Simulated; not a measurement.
## How far is this In4BiF from the hull?

Level of theory: DFT PBE, scalar-relativistic, plane waves, PAW. Settings: cutoff 420 eV, Γ-centred meshes spaced at most about 0.3 Å⁻¹, and about 0.25 Å⁻¹ or finer for metals (2π included), Gaussian smearing. No spin polarisation.

Energies over the elements count from the elements' standard structures at the same level (F₂ as a molecule), with no fitted energy shifts.

All energies are static (0 K, no zero-point motion). Spin–orbit coupling, which can matter for Bi, is left out.

The competitors are the elements and 9 reference phases of this chemical system (from databases or known types, among them BiF3, BiF5, In2Bi, In3Bi, In4Bi, In5Bi3, InBi, InBi3), relaxed at the same level; other known phases may be missing.

The candidate was reached from: SmCo4Cu type (P-6m2).

```cif
data_structure
_symmetry_space_group_name_H-M 'P-6m2'
_symmetry_Int_Tables_number 187
_cell_length_a 5.8986
_cell_length_b 5.8986
_cell_length_c 5.7381
_cell_angle_alpha 90.000
_cell_angle_beta 90.000
_cell_angle_gamma 120.000
_cell_volume 172.90
loop_
_atom_site_label
_atom_site_type_symbol
_atom_site_symmetry_multiplicity
_atom_site_Wyckoff_symbol
_atom_site_fract_x
_atom_site_fract_y
_atom_site_fract_z
_atom_site_occupancy
In1 In 1 c 0.33333 0.66667 0.00000 1
In2 In 3 k 0.66519 0.83260 0.50000 1
Bi1 Bi 1 a 0.00000 0.00000 0.00000 1
F1 F 1 e 0.66667 0.33333 0.00000 1
```

**Question.** Where does it stand against these competitors?

**Answer.** Not stable. Its formation energy is -0.161 eV/atom. The lowest competing mixture at this composition is this:

```csv
phase,space group,source,share of atoms,ΔE_f (eV/atom)
In,-,element,0.4444,-0.0017
InBi,P4/nmm (No. 129),Materials Project,0.3333,-0.006
InF3,R-3c (No. 167),COD,0.2222,-2.493
```

The lowest database cell of In (-0.0017) lies slightly below the reference, hence the non-zero entry.

The mixture lies at -0.557 eV/atom, and the candidate lies 0.40 eV/atom above it. The candidate matches no cell in the subsets of the Crystallography Open Database and the Materials Project at hand. A phase this far over the hull is unlikely to be made.
